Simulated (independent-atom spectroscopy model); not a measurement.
Model calculation of the angle-resolved photoelectron peak ratio of a uniform film on a substrate, with effective attenuation lengths from TPP-2M inelastic mean free paths (nominal band gaps) corrected for elastic scattering by the single-scattering albedo, Dirac-Hartree-Slater cross sections, magic-angle geometry in the dipole approximation. Angles are from the surface normal. Film Pt (19.58 g/cm³) on Si (2.33 g/cm³), photon energy 5414.7 eV, peaks Pt 3d5/2 (film) and Si 1s (substrate).

Attenuation lengths: 2.50 nm for the film peak in the film, 2.68 nm for the substrate peak in the film and 6.42 nm in the substrate.

Q: The model is R = R∞·[1 − exp(−d/(L_f cos θ))]/exp(−d/(L_s cos θ)), with L_f and L_s the lengths of the film and substrate peaks in the film, and R∞ = 2.291 the ratio of the two bulk signals. How thick is the film?

```
emission angle (°)  film/substrate ratio
                 0                  18.7
                10                  19.4
                20                  21.9
                30                  27.1
                40                  38.6
                45                  49.5
                50                  68.3
                55                   104
```

A: d = 5.9 nm. At normal emission 1 − exp(−d/L_f) = 0.906 and exp(−d/L_s) = 0.111, which gives R ≈ 18.7.
